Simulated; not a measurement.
Two states of FeP

```
Fe P
1.0
     5.09467    2.54734    2.54734
     2.54734    5.09467    2.54734
     2.54734    2.54734    5.09467
Fe P
2 2
Cartesian
  0.0000 0.0000 0.0000
  5.0947 5.0947 5.0947
  2.5473 2.5473 2.5473
  7.6420 7.6420 7.6420
```

Method: r2SCAN, with U_eff = 6.73 eV on Fe d (all-electron-ortho-atomic projectors); PAW, plane waves to 500 eV, 6×6×6 Γ-centred mesh, fermi-dirac occupations (width 0.1 eV), atoms fixed.

State A: Fe1 up, Fe2 up, P3 down, P4 down (collinear spin). State B: Fe1 up, Fe2 down (collinear spin).

Question: Compare the two self-consistent states.

Answer: State A is lower by 115.9 meV an atom at zero smearing.

| state | free energy (meV/atom) | largest moment in a small sphere (μB) | net moment (μB/cell) | gap on mesh (eV) | pressure (GPa) | largest force (eV/Å) |
| --- | --- | --- | --- | --- | --- | --- |
| A | 0.0 | 3.52 | 6.19 | metal | 3.6 | 0.20 |
| B | 115.8 | 3.54 | 0.00 | metal | 2.2 | 0.00 |

Origin: a known structure type with other elements, at an estimated volume, so it need not be a known compound. Caveats: the k mesh is coarse if the cell is a metal.

Cost: of two timed runs behind this (inputs of 4 atoms), the shorter needed 2.2 min of wall time and the longer 8.2 min, on one thread (processor not recorded). The program was a development build.
